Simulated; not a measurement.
V₂N₃:
```
CELL_PARAMETERS angstrom
      2.79970     0.00000     0.00000
     -1.39985     2.42461     0.00000
      0.00000     0.00000    36.00000
ATOMIC_POSITIONS crystal
  N  0.33333 0.66667 0.43493
  V  0.00000 0.00000 0.46103
  N  0.33333 0.66667 0.50000
  V  0.00000 0.00000 0.53897
  N  0.33333 0.66667 0.56507
```
The layer is periodic in x and y and isolated along z.

In-plane strain on the r²SCAN+D4-relaxed layer, atoms relaxed; the unnamed program at the r²SCAN+D4 level (PAW). Strained cells keep their symmetry and size, so buckling under compression is not allowed; words on stability below refer to the unstrained layer.

| strain x / y (%) | ΔE (meV/atom) | tension xx (N/m) | tension yy (N/m) | thickness (Å) | work function (eV) |
|---|---|---|---|---|---|
| -4 / -4 | 67.0 | -21.26 | -21.26 | 4.79 | 6.67 |
| -2 / -2 | 16.4 | -9.94 | -9.94 | 4.73 | 6.64 |
| -1 / 0 | 1.5 | -3.62 | -1.21 | 4.70 | 6.62 |
| 0 / 0 | 0.0 | 0.00 | 0.00 | 4.68 | 6.62 |
| 1 / 0 | 1.4 | 3.34 | 1.18 | 4.67 | 6.61 |
| 2 / 2 | 15.0 | 8.44 | 8.44 | 4.64 | 6.58 |
| 4 / 4 | 57.1 | 15.43 | 15.43 | 4.60 | 6.53 |

Space group P-6m2 (prismatic M2X3-type). The layer was typed in or built on a layer type; whether it exists free-standing was not checked. The r²SCAN+D4 relaxation kept the symmetry of its start; its stability against distortions is not shown here. The workflow began spin-polarised and lost its moments.

Potentials: the later of the program's two PAW sets.
